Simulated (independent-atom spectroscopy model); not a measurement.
## Ion backscattering of SrTiO₃

Material: SrTiO₃, density 5.12 g/cm³ (nominal value). Calculated for a thin film: kinematic factor at the mean atomic weight, Rutherford cross section in the laboratory frame with L'Ecuyer screening, area = atoms × cross section. Energy loss, isotope splitting and nuclear resonances are left out, resolution is ideal, and atoms about as light as the ion give no peak.

Conditions: 3 MeV ⁷Li ions, scattering angle 120°.

| energy (keV) | assignment | relative intensity | kinematic factor | cross section (b/sr) |
| --- | --- | --- | --- | --- |
| 722 | O | 10.5 | 0.2407 | 0.115 |
| 1926 | Ti | 33.1 | 0.6419 | 1.08 |
| 2358 | Sr | 100.0 | 0.7860 | 3.28 |
